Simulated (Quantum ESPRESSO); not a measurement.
Field gradients of CsGeI₃ from PBE PAW (JTH datasets; density from pw.x of a modified build of Quantum ESPRESSO, gradients reconstructed from it by a script), 20 Ha, k-mesh 4×4×4 through Γ:

```xyz
5
Lattice="4.3534 -4.2242 0.0000 4.3534 4.2242 0.0000 -0.3243 0.0000 6.1195" Properties=species:S:1:pos:R:3 pbc="T T T"
Cs     7.7415     0.0000     3.5898
Ge     3.2011     0.0000     0.8209
I      3.3955     0.0000     3.5540
I      5.7543    -2.1591     0.5706
I      5.7543     2.1591     0.5706
```
Geometry: a computed entry of the Materials Project; it was not checked against measured cells. It is CsGeI3 in Cm; whether this form has been observed was not checked. Stability against distortions was not tested. Forces on the atoms reach 0.19 eV/Å at this level.

Vzz is the sum of three terms, each taken along its main axis: the smooth valence density, the ions (nucleus and frozen core) with the augmentation charges of all other spheres, and the all-electron minus smooth density in the atom's own sphere. The split hangs on the datasets.  Cores are frozen. Cs, Ge, I had no test against all-electron runs. Spin–orbit coupling is left out, a limit on Cs, I.

```tsv
site	smooth valence density	ions and other spheres	own sphere	Vzz (a.u.)
Cs (atom 1)	0.008	-0.007	…	…
Ge (atom 2)	0.011	-0.016	…	…
I1 (atom 3)	-0.067	0.115	…	…
I2 (atoms 4, 5)	-0.069	0.117	…	…
```

Q: What belongs in the gaps?

A: 
- Cs (atom 1), own sphere: 0.111
- Cs (atom 1), Vzz (a.u.): 0.111
- Ge (atom 2), own sphere: -0.141
- Ge (atom 2), Vzz (a.u.): -0.146
- I1 (atom 3), own sphere: 4.567
- I1 (atom 3), Vzz (a.u.): 4.615
- I2 (atoms 4, 5), own sphere: 4.546
- I2 (atoms 4, 5), Vzz (a.u.): 4.594
